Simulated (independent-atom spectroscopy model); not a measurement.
Model calculation of the refractive index n = 1 − δ + i β from Henke atomic scattering factors, independent atoms; the tables cover 30 eV to 30 keV.

The intended calculation: KZn₂P₂O₈, density 2.86 g/cm³, photon energy 524.9 eV.

Q: This was typed. What does the program do?

```yaml
formula: KZn2P2O8
density: -2.86   # g/cm3
photon_energy: 524.9   # eV
```

A: It refuses the input: density must be positive. The density has a minus sign. The sound input gives δ = 1.403e-03 and β = 3.635e-04.
